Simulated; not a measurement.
NaNbO$_{3}$:
```cif
data_Na4Nb4O12
_chemical_formula_sum 'Na4 Nb4 O12'
_space_group_name_H-M_alt 'P 1'
_space_group_IT_number 1
_cell_length_a 5.52321
_cell_length_b 7.77494
_cell_length_c 5.45993
_cell_angle_alpha 90.000
_cell_angle_beta 90.000
_cell_angle_gamma 90.000
loop_
_space_group_symop_operation_xyz
  'x, y, z'
loop_
_atom_site_label
_atom_site_type_symbol
_atom_site_fract_x
_atom_site_fract_y
_atom_site_fract_z
_atom_site_occupancy
Na1 Na 0.47578 0.25000 0.99579 1
Na2 Na 0.97578 0.25000 0.50421 1
Na3 Na 0.52422 0.75000 0.00421 1
Na4 Na 0.02422 0.75000 0.49579 1
Nb1 Nb 0.00000 0.00000 0.00000 1
Nb2 Nb 0.50000 0.50000 0.50000 1
Nb3 Nb 0.00000 0.50000 0.00000 1
Nb4 Nb 0.50000 0.00000 0.50000 1
O1 O 0.01316 0.25000 0.06742 1
O2 O 0.51316 0.25000 0.43258 1
O3 O 0.98684 0.75000 0.93258 1
O4 O 0.48684 0.75000 0.56742 1
O5 O 0.28639 0.53452 0.21274 1
O6 O 0.78639 0.96548 0.28726 1
O7 O 0.71361 0.03452 0.78726 1
O8 O 0.21361 0.46548 0.71274 1
O9 O 0.71361 0.46548 0.78726 1
O10 O 0.21361 0.03452 0.71274 1
O11 O 0.28639 0.96548 0.21274 1
O12 O 0.78639 0.53452 0.28726 1
```

Relaxed with PBEsol (plane waves, PAW). Indices refer to the conventional cell of Pnma, a = 5.5232 Å, b = 7.7749 Å, c = 5.4599 Å, α = β = γ = 90.00°.

### Question
Simulate the powder diffraction pattern (Cu Kα, λ = 1.54184 Å; lines above 1 %) up to 2θ = 90°.

### Answer
Simulated powder pattern, Cu Kα, λ = 1.54184 Å (kinematic, ideal powder, no thermal factors, no anomalous dispersion; the 30 strongest lines at most, above 1 %, up to 2θ = 90°):

```tsv
2θ (°)	d (Å)	I/Imax (%)	hkl
22.88	3.887	43	(020)
22.90	3.883	87	(101)
32.42	2.762	27	(200)
32.59	2.747	100	(121)
32.81	2.730	24	(002)
40.37	2.234	3.1	(022)
46.73	1.944	20	(040)
46.79	1.941	39	(202)
52.45	1.745	9.9	(301)
52.66	1.738	17	(141)
52.70	1.737	17	(222)
52.97	1.729	7.5	(103)
57.94	1.592	20	(321)
58.03	1.589	12	(240)
58.27	1.583	11	(042)
58.43	1.579	24	(123)
67.88	1.381	5.4	(400)
68.28	1.374	20	(242)
68.77	1.365	4.5	(004)
72.67	1.301	2.8	(420)
72.85	1.298	6.9	(341)
73.29	1.292	5.5	(143)
73.54	1.288	3.3	(024)
77.46	1.232	4.3	(402)
77.68	1.229	8.2	(161)
77.77	1.228	7.7	(323)
78.10	1.224	3.8	(204)
82.67	1.167	2.8	(224)
86.45	1.126	5.0	(440)
87.28	1.117	4.3	(044)
```

The cell was relaxed with PBEsol under the symmetry of its start. No spin polarisation was allowed.

Potentials: the later of the program's two PAW sets.
